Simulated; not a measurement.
A starting guess for Sb:

```
CELL_PARAMETERS angstrom
      2.17271     1.25441     3.74778
     -2.17271     1.25441     3.74778
      0.00000    -2.50883     3.74778
ATOMIC_POSITIONS crystal
  Sb 0.23300 0.23300 0.23300
  Sb 0.76700 0.76700 0.76700
```

**Question.** What pressure and largest force component does DFT-PBE with PAW potentials find here?

**Answer.** 1.9 GPa and 0.16 eV/Å.

**Question.** Cell and atoms are relaxed under the start's symmetry. What changes?

**Answer.** The volume grows by 3.9 % and the energy changes by -6 meV/atom; space group R-3m. Structure at the end of this first relaxation, on a coarse k-mesh:
```
CELL_PARAMETERS angstrom
      2.19175     1.26541     3.82502
     -2.19175     1.26541     3.82502
      0.00000    -2.53082     3.82502
ATOMIC_POSITIONS crystal
  Sb 0.23262 0.23262 0.23262
  Sb 0.76738 0.76738 0.76738
```

The cell was relaxed with PBE under the symmetry of its start. Scalar-relativistic: spin–orbit coupling is off unless named, which matters more the heavier the elements.

Potentials: the later of the program's two PAW sets.
